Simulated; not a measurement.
The relaxed structure here is a generated cell of TiAl3: the first start was made by a random draw of sites in a space group, and the end was not matched to a known phase here, so it may be hypothetical. Known forms of TiAl3 include space group No. 139.

One stationary structure of TiAl3. Space group R-3m (No. 166). Method: PBEsol (plane waves to 420 eV, PAW, scalar-relativistic).

```cif
data_Al18Ti6
_chemical_formula_sum 'Al18 Ti6'
_space_group_name_H-M_alt 'R-3m :H'
_space_group_IT_number 166
_space_group_name_Hall '-R 3 2"'
_cell_length_a 5.24864
_cell_length_b 5.24864
_cell_length_c 18.62178
_cell_angle_alpha 90.000
_cell_angle_beta 90.000
_cell_angle_gamma 120.000
loop_
_atom_site_label
_atom_site_type_symbol
_atom_site_symmetry_multiplicity
_atom_site_Wyckoff_symbol
_atom_site_fract_x
_atom_site_fract_y
_atom_site_fract_z
_atom_site_occupancy
Al1 Al 9 d 0.50000 0.50000 0.50000 1
Al2 Al 6 c 0.00000 0.00000 0.30987 1
Al3 Al 3 b 0.00000 0.00000 0.50000 1
Ti1 Ti 6 c 0.00000 0.00000 0.05255 1
```
(The calculation used a cell of 8 atoms; values per cell refer to that cell.)

- Volume per atom: 18.51 Å³
- Density: 2.89 g/cm³
- Band gap: zero (metallic)
- Density of states at the Fermi level: about 0.66 states/eV/atom (0.05 eV Fermi–Dirac broadening, 11×11×11 k-mesh)
- Shortest distances: Ti–Ti 1.96 Å (far shorter than in titanium metal; forces at so close a contact were not checked by another method); Al–Ti 2.61 Å; Al–Al 2.62 Å
- k-mesh: 11×11×11

Band energies at high-symmetry points (eV from the Fermi level; labels of this space group; no spin-orbit coupling), from −5 eV up to 1.5 eV:

```json
[
 {"point": "Γ", "energies": "-4.70 -3.46 -3.25 -3.25 -2.79 -2.79 -2.27 -1.12 -1.12 -1.07 -1.07 -0.33 0.06 0.17 0.17"},
 {"point": "T", "energies": "-3.92 -3.39 -3.39 -2.78 -2.78 -2.49 -1.39 -1.22 -1.22 -1.15 -0.87 -0.87 1.05 1.13 1.31 1.31"},
 {"point": "H2", "energies": "-4.21 -2.91 -2.19 -1.79 -1.69 -1.19 -1.03 -0.13 0.04 0.20 0.83 1.00"},
 {"point": "H0", "energies": "-4.21 -2.91 -2.19 -1.79 -1.69 -1.19 -1.03 -0.13 0.04 0.20 0.83 1.00"},
 {"point": "L", "energies": "-4.46 -4.42 -4.14 -2.89 -2.28 -1.82 -1.17 -1.15 -0.15 -0.03 0.20 1.39"},
 {"point": "S0", "energies": "-4.83 -4.63 -2.85 -2.15 -2.00 -1.65 -1.05 -0.98 -0.31 -0.08 0.00 0.91 1.21"},
 {"point": "S2", "energies": "-4.83 -4.63 -2.85 -2.15 -2.00 -1.65 -1.05 -0.98 -0.31 -0.08 0.00 0.91 1.21"},
 {"point": "F", "energies": "-4.61 -4.29 -1.75 -1.70 -1.43 -0.76 -0.41 -0.32 0.29 0.62 0.63 1.27"}
]
```

The calculation was run without spin polarisation, so magnetic states were not tried.

The run could not lose the symmetry of its start: the end is stationary, and may be a saddle point rather than a minimum.
